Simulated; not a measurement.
A comparison from first-principles data. A film clamped on a beam works by its effective transverse coefficient e₃₁,f, which adds the part that comes from the free strain along the normal.

The yardstick is AlN. c-oriented films; the sign of axis 3 is chosen so that e₃₃ is positive. Field 10 V/μm.

Levels of theory: e₃₁, e₃₃, C₁₃, C₃₃: r²SCAN, relaxed-ion tensors by finite strain, axis 3 along c; ε₃₃: r²SCAN, linear response at fixed cell.

Model phases, started by placing the elements on a structure type or from a typed cell, with no claim that they are known: 6H-BN; 4H-ZnO. Runs started from generated or typed cells of the structure named: AlN. Over 15 meV/atom above the lowest phase of their formula at hand: 6H-BN (65 meV/atom above a layered BN phase by r²SCAN without a dispersion term, so the gap between the dense and the layered phase is uncertain). Spin–orbit coupling is left out unless named.

| crystal | e₃₁ (C/m²) | e₃₃ (C/m²) | C₁₃ (GPa) | C₃₃ (GPa) | ε₃₃ (static) |
|---|---|---|---|---|---|
| 4H-ZnS | −0.11 | 0.15 | 45 | 149 | 8.63 |
| LiNbO3 | 0.42 | 1.73 | 69 | 241 | 24.3 |
| 6H-BN | −0.52 | 1.15 | 73 | 1032 | 7.04 |
| 4H-ZnO | −0.56 | 1.11 | 109 | 232 | 9.43 |
| AlN (wurtzite), reference | −0.58 | 1.49 | 105 | 385 | 9.12 |

Model: e₃₁,f = e₃₁ − e₃₃ C₁₃/C₃₃; d₃₃,f = e₃₃/C₃₃; stress = |e₃₁,f| × field; figure = e₃₁,f²/(ε₀ε₃₃) = e₃₁,f²/(0.008854 ε₃₃) in GPa.

Problem. Work out e₃₁,f, d₃₃,f, film stress and harvesting figure for LiNbO3.

Solution. 
1. e₃₁,f = 0.42 − 1.73 × 69/241 = −0.075 C/m²
2. d₃₃,f = 1000 × 1.73/241 = 7.2 pm/V
3. film stress: |−0.075| × 10 = 0.75 MPa
4. harvesting figure: (−0.075)²/(0.008854 × 24.3) = 0.026 GPa

Problem. Put the candidates in order of harvesting figure, highest first.

Solution. The same steps for every row:

```csv
crystal,"e₃₁,f (C/m²)","d₃₃,f (pm/V)",film stress (MPa),harvesting figure (GPa)
4H-ZnS,−0.155,1.0,1.6,0.31
LiNbO3,−0.075,7.2,0.75,0.026
6H-BN,−0.601,1.1,6.0,5.8
4H-ZnO,−1.082,4.8,11,14
"AlN (wurtzite), reference",−0.986,3.9,9.9,12
```

Ranking by harvesting figure, highest first: 4H-ZnO (14 ± 3.3) ≈ AlN (12 ± 2.8), 6H-BN (5.8 ± 1.5), 4H-ZnS (0.31 ± 0.075), LiNbO3 (0.026 ± 0.060). The ± follows from allowances picked for this note (e₃₁ 12 %, e₃₃ 12 %, C₁₃ 5 %, C₃₃ 5 %, ε₃₃ 8 %, 12 % for the model), carried to first order and added in quadrature; ≈ joins neighbours closer than their two ± added in quadrature. 0 of the 4 others clearly beat the reference on this figure.

Single-domain 0 K values; domain walls add much in ferroelectric films. Where several phases of a formula are at hand, those over 0.1 eV/atom above the lowest were not drawn (by r²SCAN where it compared them, else by the largest value; a layered or molecular lowest phase counts only with a dispersion term); other phases could lie lower still. The rows are a sample and no shortlist: familiar crystals first, some related and some not, whatever their agreement with measurement; tables with many equal figures were not kept. Limits of the draw: polar uniaxial crystals, |e₃₃| over 0.1 C/m², ε₃₃ under 300; no unfamiliar magnets, and cubic perovskites only if shown or known to be stable. As a rule kept out of such tables: 4f compounds, open-shell compounds run without a Hubbard term, cells found unstable in the tests at hand, cells close to a higher symmetry, and runs set to a pressure or over 12 % in volume from the crystal's fullest run.
